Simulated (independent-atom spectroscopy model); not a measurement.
**Ba₂InSbSe₅: electron backscattering and penetration**

Material: Ba₂InSbSe₅, density 5.336 g/cm³ (from a DFT-relaxed cell). Monte Carlo simulation with 6000 electron tracks, free-atom Dirac elastic cross sections and the Joy-Luo stopping power; no straggling, secondaries or channelling.

Beam tilt 60° from the normal.

```
beam (keV)  backscatter coefficient  mean exit energy / beam energy  depth holding 99 % of tracks (nm)  median deposition depth (nm)  radius holding 90 % of exits (nm)
        10                     0.56                            0.79                                530                           130                                310
        25                     0.57                            0.81                               2400                           630                               1400
        30                     0.56                            0.81                               3300                           870                               1800
```

Run: 1.9 s of CPU time on 1 thread of Intel(R) Xeon(R) Processor @ 2.60GHz (shared host), peak memory 0.87 GiB.
